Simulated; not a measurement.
A starting guess for C:

```
CELL_PARAMETERS angstrom
      0.00000     3.76000     3.76000
      3.76000     0.00000     3.76000
      3.76000     3.76000     0.00000
ATOMIC_POSITIONS crystal
  C  0.57060 0.28820 0.57060
  C  0.96180 0.67940 0.67940
  C  0.57060 0.57060 0.28820
  C  0.67940 0.96180 0.67940
  C  0.57060 0.57060 0.57060
  C  0.67940 0.67940 0.67940
  C  0.28820 0.57060 0.57060
  C  0.67940 0.67940 0.96180
```

What pressure and largest force component does DFT-r²SCAN with PAW potentials find here?

-3.2 GPa and 0.22 eV/Å.

Cell and atoms are relaxed under the start's symmetry. What changes?

The volume shrinks by 1.8 % and the energy changes by -3 meV/atom; space group Fd-3m. Structure at the end of this first relaxation, on a coarse k-mesh:
```
CELL_PARAMETERS angstrom
      0.00000     3.73679     3.73679
      3.73679     0.00000     3.73679
      3.73679     3.73679     0.00000
ATOMIC_POSITIONS crystal
  C  0.57047 0.28858 0.57047
  C  0.96142 0.67953 0.67953
  C  0.57047 0.57047 0.28858
  C  0.67953 0.96142 0.67953
  C  0.57047 0.57047 0.57047
  C  0.67953 0.67953 0.67953
  C  0.28858 0.57047 0.57047
  C  0.67953 0.67953 0.96142
```

The start of the workflow was typed in or built on a structure type. This is T-carbon, not diamond: each atom of the diamond structure is replaced by a tetrahedron of four C atoms. It is an open, metastable form, far above diamond in energy. Symmetry was held in the r²SCAN relaxation; whether a distortion lowers the energy is not shown.

Potentials: the earlier of the program's two PAW sets. The files were generated under PBE; for other functionals the program regenerates the frozen cores, and for LDA and PBEsol the local potential too.
